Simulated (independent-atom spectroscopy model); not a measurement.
Simulated microprobe data: single-scattering Monte Carlo (8000 tracks, Dirac elastic cross sections, Joy-Luo stopping), k-ratios against notional pure-element standards, absorption on the way out, no fluorescence or Coster-Kronig feeding. H to Be give no line.

**Question.** At 25 keV and take-off angle 40° a compound of density 6.226 g/cm³ gives the k-ratios Nd Lα 0.611, Mg Kα 0.0114, Ge Lα 0.110. It holds only these elements. What is its simplest formula?

**Answer.** The composition follows by iterating the matrix correction: Nd₂MgGe₂, with mass fractions Nd 63.0 %, Mg 5.3 %, Ge 31.7 %. The matrix corrections, mass fraction over k-ratio, are Nd 1.03, Mg 4.66, Ge 2.88; the escaping fractions of the generated X-rays are Nd 0.87, Mg 0.12, Ge 0.16.

Run: 1.4 s of CPU time on 1 thread of Intel(R) Xeon(R) Processor @ 2.60GHz (shared host), peak memory 0.87 GiB. The time includes the standards where they had not yet been cached.
